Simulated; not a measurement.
**BeCd4Te: balancing the decomposition**

Method: DFT PBE, scalar-relativistic, plane waves, PAW. Settings: cutoff 420 eV, Γ-centred meshes spaced at most about 0.3 Å⁻¹, and about 0.25 Å⁻¹ or finer for metals (2π included), Gaussian smearing. No spin polarisation.

Energies over the elements count from the elements' standard structures at the same level, with no fitted energy shifts.

Temperature and zero-point effects are left out. Spin–orbit coupling, which can matter for Te, is left out. The reference form of Te is held partly by dispersion forces, which this level lacks.

A trial structure of BeCd4Te (reached from: CeCuPt4 type (P-6m2); relaxed: space group P-6m2 (No. 187), a = 6.082 Å, c = 4.414 Å) has a formation energy of 0.368 eV/atom. At its composition the lowest mixture among the elements and 3 reference phases computed alike (others may be missing) consists of these:

```csv
phase,source,ΔE_f (eV/atom)
Be (solid),element,0.000
Cd (solid),element,-0.006
CdTe (F-43m),COD,-0.464
```

The lowest database cell of Cd (-0.006) lies slightly below the reference, hence the non-zero entry.

Q: Write the balanced decomposition and find its energy per atom, per formula unit and per mole of formula units.

A: Balancing Be, Cd and Te gives BeCd4Te → Be + 3 Cd + CdTe. The left side holds 6 atoms, and the products take 1/6 (Be), 3/6 (Cd) and 2/6 (CdTe) of them. The mixture therefore lies at 1/6 × (0.000) + 3/6 × (-0.006) + 2/6 × (-0.464) = -0.158 eV/atom. The reaction energy is -0.158 − (0.368) = -0.526 eV/atom. Times 6 atoms that is -3.156 eV per BeCd4Te, and times 96.485 it is -305 kJ per mole of BeCd4Te. Decomposition is downhill, so the trial structure is unstable against this mixture.
